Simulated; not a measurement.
A starting guess for CuI:

```yaml
crystal:
  lattice:
    - [0.00000, 3.11802, 3.11802]
    - [3.11802, 0.00000, 3.11802]
    - [3.11802, 3.11802, 0.00000]
  atoms:
    - { symbol: I, position: [0.75000, 0.75000, 0.75000] }
    - { symbol: Cu, position: [0.00000, 0.00000, 0.00000] }
```

Question: What pressure does the unnamed program at the PBEsol level (PAW) find here?

Answer: -4.9 GPa.

Question: Cell and atoms are relaxed under the start's symmetry. What changes?

Answer: The volume shrinks by 13.6 % and the energy changes by -74 meV/atom; space group F-43m. Structure at the end of this first relaxation, on a 7×7×7 k-mesh:
```yaml
crystal:
  lattice:
    - [0.00000, 2.96986, 2.96986]
    - [2.96986, 0.00000, 2.96986]
    - [2.96986, 2.96986, 0.00000]
  atoms:
    - { symbol: I, position: [0.75000, 0.75000, 0.75000] }
    - { symbol: Cu, position: [0.00000, 0.00000, 0.00000] }
```

The PBEsol relaxation kept the symmetry of its start. No spin polarisation was allowed. Scalar-relativistic: spin–orbit coupling is off unless named, which matters more the heavier the elements.

Potentials: the later of the program's two PAW sets.
